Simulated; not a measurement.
A plane-wave DFT run (scalar-relativistic PAW potentials unless the input names others): input and command.

```yaml
crystal:
  lattice:
    - [5.0418945374, 0.0, 0.0]
    - [0.0, 5.0418945374, 0.0]
    - [0.0, 0.0, 5.0418945374]
  atoms:
    - { symbol: In, position: [0.0, 0.5, 0.5] }
    - { symbol: In, position: [0.5, 0.0, 0.5] }
    - { symbol: In, position: [0.5, 0.5, 0.0] }
    - { symbol: Se, position: [0.0, 0.0, 0.0] }
basis:
  ecutwfc: "120 eV"
kpoints:
  mp_grid: { grid: [10, 10, 10] }
hamiltonian:
  xc: pbesol
scf:
  occupations: { method: gaussian, width: 0.15 }
  max_iter: 60
output:
  forces: true
  eigenvalues: true
  stress: true
```

```bash
dft run input.yaml --threads 2 --pin off --max-ram 5120MiB --backend cpu --events-out ev --progress --plain --runs-dir out
```

Abridged log:
```
Basis set: ecut = 120 eV, 389 PW (Γ), exchange–correlation on 40×40×40 points (8 copies of the dense FFT grid, shifted against one another)
Bands: 33, of which v1, the nominal top of the filled ones, is band 28 counted from 1 (27 counted from 0)
Symmetry: 48 space group operations
k-points: 56 of 1000
SCF iter   1: F=—  HF=-21659.500582 eV  |F-HF|=—  |Δ(HF+E_count)|=         —  Δρ=5.39e-1  dr2=2.58e2  ethr=1.77e-3  ⟨swp⟩=6.0  Hψ=6960  notcnv=0
SCF iter   2: F=—  HF=-21540.571947 eV  |F-HF|=—  |Δ(HF+E_count)|=    1.19e2  Δρ=2.04e-1  dr2=5.15e1  ethr=1.77e-3  ⟨swp⟩=4.1  Hψ=6472  notcnv=0  defer=49
SCF iter   3: F=—  HF=-21510.118830 eV  |F-HF|=—  |Δ(HF+E_count)|=    3.05e1  Δρ=2.22e-2  dr2=9.05e-1  ethr=1.77e-3  ⟨swp⟩=3.9  Hψ=4904  notcnv=0  defer=48
SCF iter   4: F=—  HF=-21509.806924 eV  |F-HF|=—  |Δ(HF+E_count)|=   3.12e-1  Δρ=1.19e-2  dr2=4.33e-1  ethr=1.64e-3  ⟨swp⟩=2.7  Hψ=3728  notcnv=0  defer=50
SCF iter   5: F=—  HF=-21509.722264 eV  |F-HF|=—  |Δ(HF+E_count)|=   8.47e-2  Δρ=3.39e-3  dr2=1.30e-2  ethr=7.87e-4  ⟨swp⟩=2.0  Hψ=2818  notcnv=0  defer=49
SCF iter   6: F=—  HF=-21509.722231 eV  |F-HF|=—  |Δ(HF+E_count)|=   3.37e-5  Δρ=6.02e-4  dr2=7.52e-4  ethr=2.37e-5  ⟨swp⟩=2.6  Hψ=3047  notcnv=0  defer=49
SCF iter   7: F=—  HF=-21509.722075 eV  |F-HF|=—  |Δ(HF+E_count)|=   1.55e-4  Δρ=8.18e-5  dr2=1.39e-5  ethr=1.37e-6  ⟨swp⟩=2.2  Hψ=2872  notcnv=0  defer=49
SCF iter   8: F=—  HF=-21509.729079 eV  |F-HF|=—  |Δ(HF+E_count)|=   7.00e-3  Δρ=4.38e-5  dr2=6.02e-6  ethr=2.53e-8  ⟨swp⟩=2.1  Hψ=3079  notcnv=0  defer=49
SCF iter   9: F=-21509.729079 eV  HF=-21509.729079 eV  |F-HF|=1.40e-8  |Δ(HF+E_count)|=   2.60e-7  Δρ=7.26e-6  dr2=9.93e-8  ethr=1.82e-10  ⟨swp⟩=7.6  Hψ=7515  notcnv=0
SCF 1 converged in 9 iterations: F = -21509.729079 eV  dr2 = 9.93e-8
SCF converged after 9 iterations
Free energy (F): -21509.729079 eV
Harris-Foulkes:  -21509.729079 eV  (|F-HF|=1.40e-8)
Internal energy: -21509.711851 eV  (E = F + TS)
E sigma→0 (E₀):  -21509.720465 eV
Entropy (-TS):   -0.017228 eV (-4.307 meV/atom)
Fermi energy:    6.991230 eV
--- Forces (eV/Å), atoms counted from 1 ---
  atom   1  In     0.00000000     0.00000000     0.00000000
  atom   2  In     0.00000000     0.00000000     0.00000000
  atom   3  In     0.00000000     0.00000000     0.00000000
  atom   4  Se     0.00000000     0.00000000     0.00000000
--- Stress (GPa, compression-positive) ---
       -7.830290       0.000000       0.000000
        0.000000      -7.830290       0.000000
        0.000000       0.000000      -7.830290
  P = ⅓ Tr σ = -7.8303 GPa (-78.303 kbar)
```

Task: What is wrong with this input?

Result: The fault is a cutoff far too low (basis.ecutwfc: 420 → "120 eV", the first being the value of the sound run). Setting it back cures it. The log, from which this was withheld above, says: «Warning: basis.ecutwfc = 120 eV is below the records' recommended 420 eV, and the density's cutoff is lower with it unless basis.ecutrho_ratio is high enough to keep the records' density cutoff: compare with a run at a higher cutoff» The run converged all the same, with an energy at zero smearing 122.6 eV/atom above the reference's, pressure -7.83 GPa, largest force 0.000 eV/Å, no gap on the mesh, so convergence alone doesn't show that an input is right. A reference run from the same start on usual settings converged with pressure -5.65 GPa, largest force 0.000 eV/Å, no gap on the mesh.

The run took 1.5 s on 2 threads of Intel(R) Xeon(R) Platinum 8488C (Sapphire Rapids), on a shared host, peak memory 0.39 GiB.